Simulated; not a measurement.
Here is the system:

BaO2:
```
CELL_PARAMETERS angstrom
     -1.91773     1.91773     3.46130
      1.91773    -1.91773     3.46130
      1.91773     1.91773    -3.46130
ATOMIC_POSITIONS crystal
  Ba 0.00000 0.00000 0.00000
  O  0.60773 0.60773 0.00000
  O  0.39227 0.39227 0.00000
```

This is the PBE-relaxed structure.

**Question.** All from plane-wave PAW PBE, unless another level is named. Predict the electron effective mass.

**Answer.** 0.45, 0.45, 1.6 mₑ (principal values).

**Question.** Give the band gap.

**Answer.** 2.31 eV (direct).

**Question.** Predict the formation energy from the elements (no fitted shifts).

**Answer.** -1.87 eV/atom.

**Question.** Give the weight of the valence-edge state by species (Voronoi cells).

**Answer.** O 98 %.

Space group I4/mmm (MoSi2 or CaC2 type). The workflow started from an entry of the Crystallography Open Database (COD). Its standing as an ambient phase is unchecked. The PBE relaxation kept the symmetry of its start; whether a distortion lowers the energy is not shown. The references are the lowest solids computed at this level, not always the standard phases (solids in place of the gases). Scalar-relativistic: spin–orbit coupling is off unless named, which matters more the heavier the elements.

Potentials: the later of the program's two PAW sets.
